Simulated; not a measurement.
K2PdF6:
```yaml
crystal:
  lattice:
    - [5.72173, 0.00000, 0.00000]
    - [-2.86086, 4.95516, 0.00000]
    - [0.00000, 0.00000, 4.67340]
  atoms:
    - { symbol: K, position: [0.33333, 0.66667, 0.72171] }
    - { symbol: K, position: [0.66667, 0.33333, 0.27829] }
    - { symbol: Pd, position: [0.00000, 0.00000, 0.00000] }
    - { symbol: F, position: [0.83778, 0.16222, 0.77645] }
    - { symbol: F, position: [0.16222, 0.83778, 0.22355] }
    - { symbol: F, position: [0.83778, 0.67557, 0.77645] }
    - { symbol: F, position: [0.16222, 0.32443, 0.22355] }
    - { symbol: F, position: [0.32443, 0.16222, 0.77645] }
    - { symbol: F, position: [0.67557, 0.83778, 0.22355] }
```

Relaxed with PBEsol. Special points in fractions of this cell's reciprocal vectors: Γ (0.000, 0.000, 0.000); M (0.500, 0.000, 0.000); K (0.333, 0.333, 0.000); A (0.000, 0.000, 0.500); L (0.500, 0.000, 0.500); H (0.333, 0.333, 0.500).

List the band energies nearest the valence-band maximum at these points for the unnamed program at the PBEsol level (PAW).

In eV from the valence-band maximum; about four levels below and three above (degenerate sets whole), none deeper than 8.9 eV; points with the same levels are listed once.

```
k                          below           above
-  -----------------------------  --------------
Γ        -1.32 -0.44 -0.24 -0.24  2.49 2.49 6.43
M        -1.41 -0.39 -0.20 -0.03  2.15 2.49 8.56
K        -1.54 -0.32 -0.11 -0.11  2.30 2.30 8.97
A  -1.37 -1.37 -0.37 -0.37 -0.23  2.46 2.46 8.67
L         -1.36 -0.44 -0.18 0.00  2.12 2.45 9.39
H   -1.45 -1.45 -0.28 -0.28 0.00  2.27 2.27 9.88
```

Space group P-3m1. The workflow started from a Materials Project entry (that database holds measured and hypothetical structures alike); the Crystallography Open Database files this formula in space group No. 164, but the cells were not matched. Whether it is the stable phase at ambient conditions was not checked. The PBEsol relaxation kept the symmetry of its start; whether a distortion lowers the energy is not shown. No spin polarisation was allowed. Spin–orbit coupling is left out wherever it is not named.

Potentials: the later of the program's two PAW sets.
